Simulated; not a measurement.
AgI (wurtzite)

```xyz
4
Lattice="4.6506 0.0000 0.0000 -2.3253 4.0275 0.0000 0.0000 0.0000 7.5968" Properties=species:S:1:pos:R:3 pbc="T T T"
Ag     2.3253     1.3425     0.0012
Ag     0.0000     2.6850     3.7996
I      2.3253     1.3425     4.7483
I      0.0000     2.6850     0.9499
```

The slice is a (1 -1 0 0) plane (indices of the conventional cell) through the point (0.333, 0.667, 0.125) (fractional), spanned by u = [110] and v = [001] in vectors of this cell: u (4.65 Å) and v (7.60 Å, at 90° to u). It covers one period; positions are fractions (u, v).

Computed with r2SCAN (plane waves to 500 eV, PAW, scalar-relativistic). k mesh 8×8×5. These are valence fields of a PAW run, semicore shells included where kept as valence: close to a nucleus they are smooth pseudo fields. AgI was relaxed with its symmetry unable to fall. Spin-orbit coupling is left out, though I is heavy.

**Question.** Predict the map of the electrostatic potential energy of an electron, from the cell's mean on the slice.

**Answer.** 
```
|xxx0677760xx|
|xx046656640x|
|004776567740|
|678887778887|
|999998889999|
|999999999999|
|999998889999|
|889987778998|
|567875457876|
|x03664346630|
|xxx4654564xx|
|xxx2677762xx|
|xxx2788872xx|
|xxx4899984xx|
|x03799999730|
|346899999864|
|004799999740|
|xx048999840x|
|xxx0799970xx|
|xxx0688860xx|
```
Scale: ten equal steps from -3.00 (start of '0') to 5.00 (end of '9'), in the order '0123456789'. Values: electrostatic potential energy of an electron, from the cell's mean, in eV. The map has 12 points along u (one character each, u = 0 at the left) and 20 along v (v = 0 in the bottom row). Points within 1 Å of a nucleus are blanked (x), as the pseudised field means little there. Values under -3 eV are set to -3. The zero, the cell's mean, hangs on the PAW cores.
